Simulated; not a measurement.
Starting cell, SnSe (rock salt):

```yaml
crystal:
  lattice:
    - [4.20738, 2.42913, 6.86912]
    - [0.00000, 2.42913, 6.86912]
    - [2.10369, -1.21457, 6.86912]
  atoms:
    - { symbol: Sn, position: [0.75000, 0.50000, 0.50000] }
    - { symbol: Sn, position: [0.25000, 0.50000, 0.50000] }
    - { symbol: Se, position: [0.00000, 0.00000, 0.00000] }
    - { symbol: Se, position: [0.50000, 0.00000, 0.00000] }
```

The atoms are displaced by Q × the pattern below (from a DFPT mode at L = (0.5, 0.5, 0.5), largest move 1; Q in Å), at fixed cell. (q is in reciprocal vectors of the primitive cell; the cell shown is doubled to hold the pattern.)

```csv
atom,x,y,z
Sn1,0.000,0.000,1.000
Sn2,0.000,0.000,-1.000
```

Atoms not listed stay in place.

The numbers are results of PBEsol (plane waves to 420 eV, PAW, scalar-relativistic), not measurements. k mesh 10×10×10 (Γ-centred), Fermi-Dirac smearing 0.05 eV. Energies are smeared free energies. SnSe was relaxed with its symmetry unable to fall. The relaxation of SnSe began in P3_121 and ended in this group. This is one of several known forms of SnSe; the measured ambient cells at hand have space group No. 62. ΔE is measured from the undisplaced structure.

```csv
Q (Å),ΔE (meV/cell)
-0.1000,78.2
-0.0833,withheld
-0.0667,34.8
-0.0500,19.6
-0.0333,8.7
-0.0167,2.2
0.0000,0.0
0.0167,2.2
0.0333,8.7
0.0500,19.6
0.0667,34.8
0.0833,withheld
0.1000,78.2
```

Problem. Fit an even polynomial form (powers 2, 4) to the given rows and predict ΔE at Q = -0.0833.

Solution. Least squares on the 11 given rows: ΔE = (7834)·Q² + (-1468)·Q⁴, in meV/cell with Q in Å; root-mean-square residual 0.02 meV/cell. At -0.0833 the fit gives 54.3 meV/cell; the calculation gives 54.4 meV/cell, so the interpolation is off by -0.1 (-0.2 %). The quadratic term alone would give 54.4 meV/cell.

(For displaced atoms, the force is minus the slope of the energy, and its curvature is a force constant, which sets phonon frequencies.)
